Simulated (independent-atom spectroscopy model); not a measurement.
X-ray reflectivity of Ti / Hf / MgO

Simulated: specular X-ray reflectivity by Parratt recursion with Névot-Croce roughness and Henke factors; no beam divergence or background; θ is the grazing angle of incidence, not 2θ. Photon energy 8047.8 eV; layers from the top.

| layer | density (g/cm³) | thickness (nm) | roughness of its top (nm) |
| --- | --- | --- | --- |
| Ti | 4.4 | 3.34 | 0.28 |
| Hf | 11.62 | 2.85 | 0.26 |
| MgO | 3.58 | substrate | 0.65 |

```tsv
θ (°)	log₁₀ R
0.1	-0.02
0.15	-0.03
0.2	-0.05
0.25	-0.08
0.3	-0.29
0.35	-0.49
0.4	-0.69
0.45	-0.90
0.5	-1.13
0.55	-1.38
0.6	-1.66
0.65	-1.96
0.7	-2.26
0.75	-2.51
0.8	-2.64
0.85	-2.65
0.9	-2.62
0.95	-2.61
1	-2.61
1.05	-2.65
1.1	-2.71
1.15	-2.80
1.2	-2.91
1.25	-3.04
1.3	-3.19
1.35	-3.36
1.4	-3.53
1.45	-3.70
1.5	-3.85
1.55	-3.97
1.6	-4.05
1.65	-4.13
1.7	-4.21
1.75	-4.31
1.8	-4.44
1.85	-4.61
1.9	-4.85
1.95	-5.18
2	-5.65
2.05	-5.99
```

The reflectivity stays below one half from 0.35° on. Away from its ends the grid shows 1 minimum deeper than 0.02 in log₁₀ R, and log₁₀ R is -6.0 at 2.05°.
